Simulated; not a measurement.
Relaxed candidate structures of PbSe:

A. P-6m2 (No. 187), hP2; a = 4.1414 Å, b = 4.1414 Å, c = 3.9130 Å, α = 90.00°, β = 90.00°, γ = 120.00°; Pb 1b (0.000, 0.000, 0.500); Se 1c (0.333, 0.667, 0.000)

B. Fm-3m (No. 225), cF8, rock salt type; a = b = c = 6.1339 Å, α = β = γ = 90.00°; Pb 4a (0.000, 0.000, 0.000); Se 4b (0.500, 0.500, 0.500)

C. P4mm (No. 99), tP2; a = 3.7544 Å, b = 3.7544 Å, c = 3.8272 Å, α = 90.00°, β = 90.00°, γ = 90.00°; Pb 1a (0.000, 0.000, 0.184); Se 1b (0.500, 0.500, 0.795)

Q: Rank these by energy per atom (lowest first), as PBE-D3(BJ) (plane waves to 420 eV, PAW, scalar-relativistic) gives it.

A: B (reference, the lowest of the structures calculated here), A (+0.12 eV/atom), C (+0.19 eV/atom)

Q: Give each candidate's band gap.

A: No gap: A, C. B: 0.31 eV (no spin-orbit coupling).

Each run could gain symmetry but not lose that of its start, so entries can be saddle points. From databases, or of a type measured for this composition: Fm-3m, cF8, rock salt type; the others are generated cells (placed on structure types, drawn at random, substituted or restacked) that were not matched to a known phase here. Energies are at zero temperature and pressure, without zero-point motion. No spin polarisation in the result. Without spin-orbit coupling the bands of the heavy element are not split, so the gap can be far off.
